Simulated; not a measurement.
Relaxed Ti2N (anti-rutile):

```
CELL_PARAMETERS angstrom
      9.72235     0.00000     0.00000
      4.86117     4.86117     0.00000
      0.00000     0.00000     2.97960
ATOMIC_POSITIONS crystal
  Ti 0.29698 0.20302 0.50000
  Ti 0.79698 0.20302 0.50000
  Ti 0.70302 0.79698 0.50000
  Ti 0.20302 0.79698 0.50000
  Ti 0.00000 0.29698 0.00000
  Ti 0.50000 0.29698 0.00000
  Ti 0.00000 0.70302 0.00000
  Ti 0.50000 0.70302 0.00000
  N  0.00000 0.50000 0.50000
  N  0.50000 0.50000 0.50000
  N  0.00000 0.00000 0.00000
  N  0.50000 0.00000 0.00000
```

The atoms are displaced by Q × the pattern below (from a DFPT mode at M = (0.5, 0.5, 0.0), largest move 1; Q in Å), at fixed cell. It is one choice among 2 degenerate patterns. (q is in reciprocal vectors of the primitive cell; the cell shown is doubled to hold the pattern.)

```tsv
atom	x	y	z
Ti1	-0.052	0.862	0.000
Ti2	0.052	-0.862	0.000
Ti3	-0.052	0.862	0.000
Ti4	0.052	-0.862	0.000
Ti5	-0.933	0.360	0.000
Ti6	0.933	-0.360	0.000
Ti7	-0.933	0.360	0.000
Ti8	0.933	-0.360	0.000
N9	-0.826	0.162	0.000
N10	0.826	-0.162	0.000
N11	0.221	-0.839	0.000
N12	-0.221	0.839	0.000
```

Calculation: LDA (plane waves to 420 eV, PAW, scalar-relativistic). k mesh 10×10×16 (Γ-centred), Fermi-Dirac smearing 0.05 eV. The energy includes the smearing's −TS. With partly filled bands, energies and forces of such displacements shift with the k mesh and the smearing. The PAW data are the program's earlier set. Ti2N is run without spin polarisation. Ti2N was relaxed with its symmetry unable to fall. ΔE is measured from the undisplaced structure.

| Q (Å) | ΔE (meV/cell) |
|---|---|
| -0.280 | 1444 |
| -0.187 | 647 |
| -0.093 | 163 |
| 0.000 | 0 |
| 0.093 | 163 |
| 0.187 | 647 |
| 0.280 | 1444 |

Task: Which DFPT wavenumber at M = (0.5, 0.5, 0.0) belongs to this mode?
A) 165 cm⁻¹
B) 569 cm⁻¹
C) 197 cm⁻¹
D) 261 cm⁻¹

Result: A, 165 cm⁻¹. The curvature of the scan gives 165 cm⁻¹

(A displaced cell: forces are minus the slopes of the energy, force constants its curvatures, and phonons follow from these.)
